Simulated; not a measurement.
How far is this SiBr5 from the hull?

Theory: DFT PBE, scalar-relativistic, plane waves, PAW. All cells share a 420 eV cutoff and Γ-centred k meshes spaced at most about 0.3 Å⁻¹ (about 0.25 or finer for metals, 2π included). No spin polarisation.

Formation energies are uncorrected and refer to the elements' standard structures at the same level. The references include crystalline Br.

Temperature and zero-point effects are left out. Weakly bound directions are ill-defined at this level, which has no dispersion term (SiBr5 F-43m, SiBr4 P2_1/c). In SiBr5 F-43m an odd number of electrons in the primitive cell allows no gap without spin; a larger cell or a magnetic state could open one. The reference form of Br is held partly by dispersion forces, which this level lacks.

The competitors are the elements and 3 reference phases of this chemical system (from databases or known types: SiBr2, SiBr3, SiBr4), relaxed at the same level; other known phases may be missing.

The candidate was reached from: random cell.

```cif
data_structure
_symmetry_space_group_name_H-M 'F-43m'
_symmetry_Int_Tables_number 216
_cell_length_a 11.0377
_cell_length_b 11.0377
_cell_length_c 11.0377
_cell_angle_alpha 90.000
_cell_angle_beta 90.000
_cell_angle_gamma 90.000
_cell_volume 1344.73
loop_
_atom_site_label
_atom_site_type_symbol
_atom_site_symmetry_multiplicity
_atom_site_Wyckoff_symbol
_atom_site_fract_x
_atom_site_fract_y
_atom_site_fract_z
_atom_site_occupancy
Si1 Si 4 c 0.25000 0.25000 0.25000 1
Br1 Br 4 d 0.25000 0.25000 0.75000 1
Br2 Br 16 e 0.36561 0.36561 0.13439 1
```

Question: Is it stable, and against what?

Answer: Not stable. Its formation energy is -0.443 eV/atom. The lowest competing mixture at this composition is this:

```csv
phase,space group,source,share of atoms,ΔE_f (eV/atom)
Br,-,element,0.1667,0.000
SiBr4,P2_1/c (No. 14),Materials Project,0.8333,-0.835
```

The mixture lies at -0.696 eV/atom, and the candidate lies 0.25 eV/atom above it. The candidate matches no cell in the subsets of the Crystallography Open Database and the Materials Project at hand. A phase this far over the hull is unlikely to be made.
